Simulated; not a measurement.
BaO (rock salt), relaxed with LDA (plane waves, PAW): a = b = c = 5.434 Å, α = β = γ = 90.00°.

```
Quantity                              Value
------------------------------------  -----
gap (eV)                               1.68
ΔH_f (eV/atom)                        -2.69
B₀ by P(V) fit (GPa)                   85.8
K_Hill (GPa)                           85.9
G_Hill (GPa)                           39.7
ε∞                                     4.28
ε0                                     94.9
highest Γ mode, no LO–TO term (cm⁻¹)     86
electron conductivity mass (mₑ)        0.49
Θ_D (K)                                 306
```

### Question
The same phase is relaxed and computed with PBE in the same code. What are the cell and these values now?

### Answer
a = 5.573 Å, b = 5.573 Å, c = 5.573 Å, α = 90.00°, β = 90.00°, γ = 90.00°.

- gap (eV): 2.10
- ΔH_f (eV/atom): -2.51
- B₀ by P(V) fit (GPa): 69.1
- K_Hill (GPa): 69.1
- G_Hill (GPa): 35.2
- ε∞: 4.18
- ε0: 122
- highest Γ mode, no LO–TO term (cm⁻¹): 71
- electron conductivity mass (mₑ): 0.51
- Θ_D (K): 291

All cells were relaxed under the symmetry of their starts (and spin orders); stability against distortions was not tested throughout. Spin–orbit coupling is left out wherever it is not named.

Potentials: the later of the program's two PAW sets.

The program is a plane-wave DFT code.

Formation energies count from the lowest solids of the elements computed at the same level, not from gases.
